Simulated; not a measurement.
Given:

Bi$_{2}$Te$_{3}$:
Space group R-3m, hexagonal axes (No. 166); a = 4.401 Å, b = 4.401 Å, c = 31.598 Å, α = 90.00°, β = 90.00°, γ = 120.00°

```
atom  site  symmetry       x       y       z
----  ----  --------  ------  ------  ------
Bi      6c        3m  0.0000  0.0000  0.3980
Te      3a       -3m  0.0000  0.0000  0.0000
Te      6c        3m  0.0000  0.0000  0.2146
```
(The calculation used a cell of 5 atoms; values per cell refer to that cell.)

This is the r²SCAN+D4-relaxed structure.

Q: All from r²SCAN+D4 in a plane-wave PAW code, unless another level is named. Predict the Bader charges.

A: Bi +0.78, Te -0.68 to -0.44 e.

Symmetry was held in the r²SCAN+D4 relaxation. Scalar-relativistic: spin–orbit coupling is off unless named, which matters more the heavier the elements.

Potentials: the later of the program's two PAW sets.
